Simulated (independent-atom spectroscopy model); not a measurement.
# Data sheet for RbCu₂Br₃ from an independent-atom model

Density 4.433 g/cm³ (from a DFT-relaxed cell); formula mass 452 g/mol; mass fractions Rb 18.9 %, Cu 28.1 %, Br 53.0 %.

**X-ray fluorescence.** Simulated primary fluorescence of a thick homogeneous sample (Sherman equation, xraylib cascade cross sections); no secondary enhancement or detector response. Only a fixed set of main lines is modelled (Kα, Kβ; from Sc Lℓ, Lη, Lα, Lβ1-4,6,15, Lγ1-3; from Gd Mα and Mβ, which are rough), and Siegbahn partners within 80 eV are merged at their weighted mean. Lines under 1 keV or 0.3 % are left out.

Conditions: 17.479 keV photons, incidence 90°, take-off 30° from the surface.

```
energy (keV)  assignment  relative intensity  depth (μm)
       8.041    Cu Kα1,2                21.6         9.7
       8.905    Cu Kβ1,3                 3.5          12
      11.908    Br Kα1,2               100.0          12
      13.290    Br Kβ1,3                18.3          14
      13.375    Rb Kα1,2                51.3          14
      13.469      Br Kβ2                 1.4          14
      14.958    Rb Kβ1,3                 5.4         9.5
      15.185      Rb Kβ2                0.63         9.7
```

The depth is the 1/e sampling depth of each line in this geometry.

**X-ray optical constants.** With n = 1 − δ + iβ, δ and β are computed by summing Henke factors over the formula unit; they are rough near edges. The attenuation length counts photoabsorption alone, and no critical angle is given where β exceeds 0.3 δ.

```
hν (eV)          δ          β  attenuation length (μm)  critical angle (°)
    138  6.628e-03  1.270e-02                   0.0563                   –
  392.4  3.426e-03  1.922e-03                    0.131                   –
  524.9  2.112e-03  8.203e-04                    0.229                   –
 1253.6  3.949e-04  1.088e-04                    0.723                1.61
   2350  1.406e-04  3.982e-05                     1.05               0.961
 5414.7  2.754e-05  1.889e-06                     9.65               0.425
   6320  2.007e-05  1.060e-06                     14.7               0.363
 9251.7  9.067e-06  5.583e-07                     19.1               0.244
17479.3  2.649e-06  1.757e-07                     32.1               0.132
```

The total electron density is 1.18 per Å³.

**Photoelectron survey.** Simulated survey. Each area is atoms × Dirac-Hartree-Slater cross section × dipole angular factor (unpolarised light) × TPP-2M mean free path, with flat transmission and tabulated elemental binding energies, so there are no chemical shifts. The TPP-2M gap parameter is set to 0, which shortens the paths if the solid is an insulator. Listed are full shells bound by more than 14 eV, with kinetic energy above 150 eV and area above 1 % of the strongest (a doublet is listed only if both partners pass the cuts on binding and kinetic energy, and then whole if its stronger partner passes 1 %); Auger lines and the 2s levels of N, O and F are left out, and shallow levels are bands in real solids.

Conditions: photon energy 1253.6 eV, 54.7° between source and analyser.

```
binding energy (eV)  assignment  relative intensity
               15.3    Rb 4p3/2                 3.0
               16.3    Rb 4p1/2                 1.6
               27.0       Br 4s                 3.9
               30.5       Rb 4s                 1.7
               69.0    Br 3d5/2                43.3
               70.0    Br 3d3/2                29.7
               75.1    Cu 3p3/2                24.3
               77.3    Cu 3p1/2                12.6
              112.0    Rb 3d5/2                20.6
              113.0    Rb 3d3/2                14.1
              122.5       Cu 3s                12.6
              182.0    Br 3p3/2                65.7
              189.0    Br 3p1/2                33.7
              239.1    Rb 3p3/2                25.3
              248.7    Rb 3p1/2                12.9
              257.0       Br 3s                27.3
              326.7       Rb 3s                 9.9
              932.7    Cu 2p3/2               100.0
              952.3    Cu 2p1/2                49.3
             1096.7       Cu 2s                18.8
```

**Electron-excited X-ray lines.** Calculated thin-foil intensities (RBEB ionisation, xraylib yields and rates) for an ideal detector. Only a fixed set of main lines is modelled (Kα, Kβ; from Sc Lℓ, Lη, Lα, Lβ1-4,6,15, Lγ1-3; from Gd Mα and Mβ, which are rough), and Siegbahn partners within 80 eV are merged at their weighted mean. Lines under 0.5 % are left out.

Conditions: 200 keV beam, spectrum up to 40 keV.

| energy (keV) | assignment | relative intensity |
| --- | --- | --- |
| 0.811 | Cu Lℓ | 4.0 |
| 0.831 | Cu Lη | 0.94 |
| 0.929 | Cu Lα1,2 | 64.2 |
| 0.949 | Cu Lβ1 | 16.5 |
| 1.022 | Cu Lβ3,4 | 3.2 |
| 1.293 | Br Lℓ | 4.3 |
| 1.339 | Br Lη | 1.6 |
| 1.481 | Br Lα1,2 | 100.0 |
| 1.482 | Rb Lℓ | 1.4 |
| 1.523 | Br Lβ6 | 0.50 |
| 1.526 | Br Lβ1 | 43.0 |
| 1.542 | Rb Lη | 0.51 |
| 1.598 | Br Lβ3,4 | 5.8 |
| 1.694 | Rb Lα1,2 | 33.8 |
| 1.752 | Rb Lβ1 | 14.5 |
| 1.823 | Rb Lβ3,4 | 2.0 |
| 8.041 | Cu Kα1,2 | 61.4 |
| 8.905 | Cu Kβ1,3 | 8.2 |
| 11.908 | Br Kα1,2 | 70.2 |
| 13.290 | Br Kβ1,3 | 10.7 |
| 13.375 | Rb Kα1,2 | 20.9 |
| 13.469 | Br Kβ2 | 0.81 |
| 14.958 | Rb Kβ1,3 | 3.3 |
